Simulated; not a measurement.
A starting guess for AlV₂C:

```yaml
crystal:
  lattice:
    - [2.86476, 0.00000, 0.00000]
    - [-1.43238, 2.48095, 0.00000]
    - [0.00000, 0.00000, 12.84133]
  atoms:
    - { symbol: Al, position: [0.33333, 0.66667, 0.75000] }
    - { symbol: Al, position: [0.66667, 0.33333, 0.25000] }
    - { symbol: V, position: [0.33333, 0.66667, 0.08600], spin: 2.0 }
    - { symbol: V, position: [0.66667, 0.33333, 0.58600], spin: 2.0 }
    - { symbol: V, position: [0.66667, 0.33333, 0.91400], spin: 2.0 }
    - { symbol: V, position: [0.33333, 0.66667, 0.41400], spin: 2.0 }
    - { symbol: C, position: [0.00000, 0.00000, 0.00000] }
    - { symbol: C, position: [0.00000, 0.00000, 0.50000] }
```

**Question.** What pressure and largest force component does plane-wave PAW PBEsol find here?

**Answer.** 4.5 GPa and 0.02 eV/Å.

**Question.** Cell and atoms are relaxed under the start's symmetry. What changes?

**Answer.** The volume grows by 2.4 % and the energy changes by -4 meV/atom; space group P6_3/mmc. Structure at the end of this first relaxation, on a coarse k-mesh:
```yaml
crystal:
  lattice:
    - [2.87890, 0.00000, 0.00000]
    - [-1.43945, 2.49320, 0.00000]
    - [0.00000, 0.00000, 13.01567]
  atoms:
    - { symbol: Al, position: [0.33333, 0.66667, 0.75000] }
    - { symbol: Al, position: [0.66667, 0.33333, 0.25000] }
    - { symbol: V, position: [0.33333, 0.66667, 0.08514] }
    - { symbol: V, position: [0.66667, 0.33333, 0.58514] }
    - { symbol: V, position: [0.66667, 0.33333, 0.91486] }
    - { symbol: V, position: [0.33333, 0.66667, 0.41486] }
    - { symbol: C, position: [0.00000, 0.00000, 0.00000] }
    - { symbol: C, position: [0.00000, 0.00000, 0.50000] }
```

The cell was relaxed with PBEsol under the symmetry of its start. The workflow began spin-polarised and lost its moments.

Potentials: the later of the program's two PAW sets.
